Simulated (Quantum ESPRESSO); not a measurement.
Field gradients of ScF₃ from PBE PAW (JTH datasets; density from pw.x of a modified build of Quantum ESPRESSO, gradients reconstructed from it by a script). The input of pw.x:

```
&CONTROL
  calculation = 'scf'
  prefix = 'x'
  pseudo_dir = './pseudo'
  outdir = './out'
  tprnfor = .true.
/
&SYSTEM
  ibrav = 0
  nat = 4
  ntyp = 2
  ecutwfc = 45
  ecutrho = 180
  occupations = 'fixed'
  nbnd = 20
/
&ELECTRONS
  conv_thr = 1e-11
/
ATOMIC_SPECIES
Sc 44.956 Sc.GGA_PBE-JTH.UPF
F 18.998 F.GGA_PBE-JTH.UPF
CELL_PARAMETERS angstrom
    2.856839993701     1.649397339395     2.331147000000
   -2.856839993701     1.649397339395     2.331147000000
   -0.000000000000    -3.298794678790     2.331147000000
ATOMIC_POSITIONS crystal
Sc     0.000000000000     0.000000000000     0.000000000000
F      0.500000000000     0.008930742693     0.991069257307
F      0.991069257307     0.500000000000     0.008930742693
F      0.008930742693     0.991069257307     0.500000000000
K_POINTS automatic
6 6 6 0 0 0
```
The cell was made here from a computed Materials Project entry: F2 and its equivalents moved by 0.04 Å along (-0.50, 0.87, 0.00), space group kept. The parent is ScF3 in R32; whether this form has been observed was not checked. Stability against distortions was not tested. The run has no spin polarisation.

Vzz is the sum of three terms, each taken along its main axis: the smooth valence density, the ions (nucleus and frozen core) with the augmentation charges of all other spheres, and the all-electron minus smooth density in the atom's own sphere. The split hangs on the datasets.  Cores are frozen. Against all-electron runs on small test molecules, this scheme's |Vzz| missed by −6 to +4 % (−29 % in KF) on F.

```
site               smooth valence density  ions and other spheres  own sphere  Vzz (a.u.)
-----------------  ----------------------  ----------------------  ----------  ----------
F (atoms 2, 3, 4)                  -0.481                   0.610  (withheld)  (withheld)
```

Q: Some entries are withheld; supply them.

A: 
- F (atoms 2, 3, 4), own sphere: 0.507
- F (atoms 2, 3, 4), Vzz (a.u.): 0.636
